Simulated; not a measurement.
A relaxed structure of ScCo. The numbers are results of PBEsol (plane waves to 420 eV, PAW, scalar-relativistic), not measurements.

```xyz
2
Lattice="3.0716 0.0000 0.0000 0.0000 3.0716 0.0000 0.0000 0.0000 3.0716" Properties=species:S:1:pos:R:3 pbc="T T T"
Co     0.0000     0.0000     0.0000
Sc     1.5358     1.5358     1.5358
```

Q: Determine the symmetry and give the standard cell with its independent sites.

A: Space group Pm-3m (No. 221); a = 3.072 Å, b = 3.072 Å, c = 3.072 Å, α = 90.00°, β = 90.00°, γ = 90.00°

| atom | site | symmetry | x | y | z |
|---|---|---|---|---|---|
| Co | 1a | m-3m | 0.0000 | 0.0000 | 0.0000 |
| Sc | 1b | m-3m | 0.5000 | 0.5000 | 0.5000 |

This is the CsCl type.

Q: Give the shortest distances between elements (the closest pairs, up to four, under 3.6 Å).

A: Co–Sc 2.66 Å; Co–Co 3.07 Å; Sc–Sc 3.07 Å.

| Item | Value |
|---|---|
| Volume per atom | 14.49 Å³ |
| Band gap | no gap (metallic) |
| Density of states at the Fermi level | about 0.43 states/eV/atom (0.05 eV Fermi–Dirac broadening, 15×15×15 k-mesh) |
| Magnetic moment | zero (the starting moments vanished) |

No spin polarisation in the result: the starting moments vanished. A magnetic state may lie lower.

The run could not lose the symmetry of its start.
